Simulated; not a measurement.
Consider the following.

HfS2:
Space group P-3m1 (No. 164); a = b = 3.648 Å, c = 6.130 Å, α = β = 90.00°, γ = 120.00°

```json
[
 {"atom": "Hf", "site": "1a", "symmetry": "-3m.", "x": "0.0000", "y": "0.0000", "z": "0.0000"},
 {"atom": "S", "site": "2d", "symmetry": "3m.", "x": "0.3333", "y": "0.6667", "z": "0.2337"}
]
```

This is the r²SCAN-relaxed structure.

All from plane-wave PAW r²SCAN, unless another level is named. Predict the formation energy from the elements (no fitted shifts).

-1.81 eV/atom.

Give the smallest direct gap on the standard path.

2.34 eV.

Predict the conduction-band minimum.

at L (3 equivalent valleys).

The cell was relaxed with r²SCAN under the symmetry of its start. The run is not spin-polarised. A crystal of weakly bound layers computed without a dispersion correction: the cell and the soft elastic constants depend strongly on that. The references are the lowest solids computed at this level, not always the standard phases. Spin–orbit coupling is left out wherever it is not named.

Potentials: the later of the program's two PAW sets.
